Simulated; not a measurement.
Si (hcp (Mg type), space group No. 194) is relaxed with PBEsol (plane waves, PAW). What lattice parameters of the conventional cell result?

a = 2.696 Å, c = 4.430 Å.

Is it a metal or does it have a gap at this level?

No gap at this level.

Space group P6_3/mmc (hcp (Mg type)). The start of the workflow was typed in or built on a structure type; the Crystallography Open Database copy checked does not list it. It is not the phase usual at ambient conditions (space group No. 227). Symmetry was held in the PBEsol relaxation; whether a distortion lowers the energy is not shown.

Potentials: the earlier of the program's two PAW sets. The files were generated under PBE; for other functionals the program regenerates the frozen cores, and for LDA and PBEsol the local potential too.
